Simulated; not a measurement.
Relaxed-ion elastic tensor of LiTaO3 in space group P4mm (No. 99; Ta on 1b, Li on 1a, O on 1b, O on 2c) in GPa (Voigt order), DFT-PBEsol with PAW potentials; density 6.38 g/cm³, 12.29 Å³ per atom.

```
 353  45.2  98.9   0.0   0.0   0.0
45.2   353  98.9   0.0   0.0   0.0
98.9  98.9   240   0.0   0.0   0.0
 0.0   0.0   0.0  46.4   0.0   0.0
 0.0   0.0   0.0   0.0  46.4   0.0
 0.0   0.0   0.0   0.0   0.0  98.1
```

Task: Is the crystal mechanically stable?

Result: Yes: the smallest eigenvalue of C is 46.4 GPa.

Task: Work out the Voigt, Reuss and Hill averages.

Result: K_V = 159, K_R = 157, K_H = 158; G_V = 85.0, G_R = 69.1, G_H = 77.0 GPa.

Task: Give Young's modulus, Poisson's ratio, Pugh's ratio and the universal anisotropy index.

Result: E = 9KG/(3K + G) = 199 GPa; ν = 0.29; K/G = 2.05 (ductile by the Pugh limit of 1.75); A_U = 5G_V/G_R + K_V/K_R − 6 = 1.16.

Task: Estimate the sound speeds and the Debye temperature.

Result: v_l = √((K + 4G/3)/ρ) = 6400 m/s, v_t = √(G/ρ) = 3480 m/s, mean 3880 m/s; Θ = (h/k)(3n/4πV)^(1/3) v_m = 500 K.

Task: How much does each axis shrink under pressure?

Result: Linear compressibilities β_i = Σ_j S_ij (j = 1 to 3): x 1.9, y 1.9, z 2.6 per TPa.

The start of the workflow was typed in or built on a structure type; neither database checked (COD, Materials Project) lists it. It is not the phase usual at ambient conditions (space group No. 161). Symmetry was held in the PBEsol relaxation; of distortions, only those at the zone centre were tested. No spin polarisation was allowed. Scalar-relativistic: spin–orbit coupling is off unless named, which matters more the heavier the elements.

Potentials: the earlier of the program's two PAW sets. The files were generated under PBE; for other functionals the program regenerates the frozen cores, and for LDA and PBEsol the local potential too.
